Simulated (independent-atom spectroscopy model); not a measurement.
Simulated: angle-resolved photoelectron peak ratio of a uniform film on a substrate, with effective attenuation lengths from TPP-2M inelastic mean free paths (nominal band gaps) corrected for elastic scattering by the single-scattering albedo, Dirac-Hartree-Slater cross sections, magic-angle geometry in the dipole approximation. Angles are from the surface normal. Film WSe₂ (8.23 g/cm³) on Si (2.33 g/cm³), photon energy 5414.7 eV, peaks W 3d5/2 (film) and Si 1s (substrate).

Attenuation lengths: 4.54 nm for the film peak in the film, 4.51 nm for the substrate peak in the film and 6.42 nm in the substrate.

Problem. The model is R = R∞·[1 − exp(−d/(L_f cos θ))]/exp(−d/(L_s cos θ)), with L_f and L_s the lengths of the film and substrate peaks in the film, and R∞ = 0.7630 the ratio of the two bulk signals. How thick is the film?

```
emission angle (°)  film/substrate ratio
                 0                  2.68
                10                  2.76
                20                  3.03
                30                  3.59
                40                  4.70
                45                  5.67
                50                  7.21
                55                  9.82
```

Solution. d = 6.8 nm. At normal emission 1 − exp(−d/L_f) = 0.776 and exp(−d/L_s) = 0.221, which gives R ≈ 2.68.
